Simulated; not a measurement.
## Polymorphs and borrowed structures of Mg4Te3Se

Mg4Te3Se was placed in 7 structures, taken from a database of computed structures, borrowed from other compounds or built from prototypes, and relaxed with PBEsol and then r2SCAN+rVV10 in a PAW code, symmetry kept. Energies are static, from a final single point; gaps are the least over its mesh and special points. Computed values for non-magnetic cells; some structures come from databases, others from prototypes and may be hypothetical.

```csv
start,ends in,volume (Å³/atom),"energy, r2SCAN+rVV10 (meV/atom)","gap, r2SCAN+rVV10 (eV)",shaken (PBEsol)
Tb4Si3Ge type (No. 25),Pmm2,28.06,149,1.32,falls 112 meV
database cell P-4m2 (8 atoms),P-4m2,31.41,1,2.76,returns (8 atoms)
Ga4Ni3Pt type (No. 146),R3m,24.80,48,0.96,returns (8 atoms)
In4As3P type (No. 25),Pmm2,31.37,0,2.59,returns (8 atoms)
Sr4Se3S type (No. 166),R-3m,24.55,33,1.01,returns (8 atoms)
Tl4Br3Cl type (No. 123),P4/mmm,23.80,638,metal,falls 448 meV
Ce4Ni3Pt type (No. 25),Pmm2,28.06,149,1.32,falls 112 meV
```
Energies count from the lowest cell; the last column tells what a randomly displaced small cell does when relaxed without symmetry, which tests only the distortions that fit it.

The two lowest cells, from In4As3P type (No. 25) and database cell P-4m2 (8 atoms), differ by 1 meV an atom, too little for a functional to decide. With PBEsol some shaken cells land within 15 meV an atom of the lowest symmetric one. Other structures, not tried here, could lie lower.

The start from Tb4Si3Ge type (No. 25) relaxes into the same structure as Ce4Ni3Pt type (No. 25). The falls are PBEsol's, in meV an atom on the shaken cell's own mesh; a cell that falls isn't a minimum, and its place in the table may change once it distorts.

The cells in order of energy (the first three):
- In4As3P type (No. 25): Pmm2, 31.37 Å³ an atom. Mg has 1 Se at 2.59 Å and 3 Te at 2.77–2.80 Å; Mg has 4 Te at 2.77–2.78 Å; Mg has 2 Se at 2.62 Å and 2 Te at 2.78 Å; Se has 4 Mg at 2.59–2.62 Å; Te has 4 Mg at 2.77–2.78 Å; Te has 4 Mg at 2.78–2.80 Å.
- database cell P-4m2 (8 atoms): P-4m2, 31.41 Å³ an atom. Mg has 2 Se at 2.61 Å and 2 Te at 2.77 Å; Mg has 4 Te at 2.78 Å; Te has 4 Mg at 2.77–2.78 Å; Te has 4 Mg at 2.78 Å; Se has 4 Mg at 2.61 Å.
- Sr4Se3S type (No. 166): R-3m, 24.55 Å³ an atom. Mg is surrounded by 6 Te at 2.94 Å; Mg is surrounded by 3 Se at 2.82 Å and 3 Te at 2.94 Å; Te is surrounded by 6 Mg at 2.94 Å; Se is surrounded by 6 Mg at 2.82 Å.

The lowest symmetric cell:
```
CELL_PARAMETERS angstrom
4.46759 0.00000 0.00000
0.00000 8.95141 0.00000
0.00000 0.00000 6.27626
ATOMIC_POSITIONS crystal
Mg 0.00000 0.26519 0.98870
Mg 0.50000 0.00000 0.49051
Mg 0.00000 0.73481 0.98870
Mg 0.50000 0.50000 0.53036
Se 0.00000 0.50000 0.74811
Te 0.50000 0.25934 0.25037
Te 0.00000 0.00000 0.75287
Te 0.50000 0.74066 0.25037
```

Spin-orbit coupling is left out, which matters wherever the heavy atoms make up the band edges.

Wall times with 8 atoms in the input: r2SCAN+rVV10 single point (7 runs), 28 to 64 s each; PBEsol relaxation (14 runs), 25 s to 5.9 min each; r2SCAN+rVV10 relaxation (7 runs), 40 s to 2.9 min each. They ran on 4 threads of Arm Neoverse V1 or Arm Neoverse V2. Launch command: `dft run input.yaml --threads 4 --pin off --max-ram 4608MiB --backend cpu --events-out ev --progress --plain --runs-dir out`. Each time covers all that its run computed. The hosts were shared, so the times are rough. The program was a development build.
